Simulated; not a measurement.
Ag:
```xyz
2
Lattice="2.8065 0.0000 0.0000 -1.4032 2.4305 0.0000 0.0000 0.0000 31.0000" Properties=species:S:1:pos:R:3 pbc="T T F"
Ag     0.0000     1.6203    14.2748
Ag     1.4032     0.8102    16.7252
```
Free-standing layer in the xy plane with vacuum along z and no interaction between images.

Relaxed with r²SCAN+D4. Special points in fractions of this cell's reciprocal vectors: Γ (0.000, 0.000, 0.000); M (0.500, 0.000, 0.000); K (0.333, 0.333, 0.000).

Question: List the band energies nearest the Fermi level at these points for r²SCAN+D4 in a plane-wave PAW code.

Answer: In eV from the Fermi level of a 24 × 24 k-mesh (4.64 eV below vacuum; a 42 × 42 mesh puts it 4.55 eV below, so all levels can shift together by about 0.1 eV); about four levels below and three above (degenerate sets whole), none deeper than 8.9 eV; … stands for higher levels left out; points with the same levels are listed once.

```tsv
k	below	above
Γ	-3.68 -3.68 -3.28 -3.28 -2.28	0.48 …
M	-3.44 -3.40 -2.79 -2.74	1.10 2.05 …
K	-4.56 -3.96 -3.44 -3.44	…
```

Space group P-3m1 (two close-packed atomic planes, each with its atoms over hollows of the other). The layer was typed in or built on a layer type; whether it exists free-standing was not checked. The r²SCAN+D4 relaxation kept the symmetry of its start; its stability against distortions is not shown here. No spin polarisation was allowed. The pairwise dispersion correction was not fitted to metals. Spin–orbit coupling is left out wherever it is not named.

Potentials: the later of the program's two PAW sets.
